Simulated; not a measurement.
Values for one crystal, relaxed and computed with PBEsol (plane waves, PAW); other levels are named.

- Volume per atom: 12.56 Å³
- Band gap: 0.31 eV (indirect)
- Hill bulk and shear moduli: 147 and 150 GPa
- Valence-band maximum: at Γ
- Gap with spin–orbit coupling: 0.30 eV
- Electron effective mass with spin–orbit coupling: 0.19, 0.32, 0.32 mₑ (principal values)
- Poisson's ratio: 0.12

**Question.** Which compound is it?
A. BP, zinc blende
B. B2O3, P3_121 (B on 6c, O on 6c, O on 3a)
C. BAs, P6_422 (B on 3c, As on 3d)
D. B4C, R-3m (B on 18h, B on 18h, C on 6c, C on 3b)

**Answer.** C, BAs, P6_422 (B on 3c, As on 3d)

The start of the workflow was typed in or built on a structure type; neither database checked (COD, Materials Project) lists it. It is not the phase usual at ambient conditions (space group No. 216). The cell was relaxed with PBEsol under the symmetry of its start; of distortions, only those at the zone centre were tested. Its formation energy is positive at this level, so the cell may be metastable or incomplete. Spin–orbit coupling is left out wherever it is not named.

Potentials: the earlier of the program's two PAW sets. The files were generated under PBE; for other functionals the program regenerates the frozen cores, and for LDA and PBEsol the local potential too.
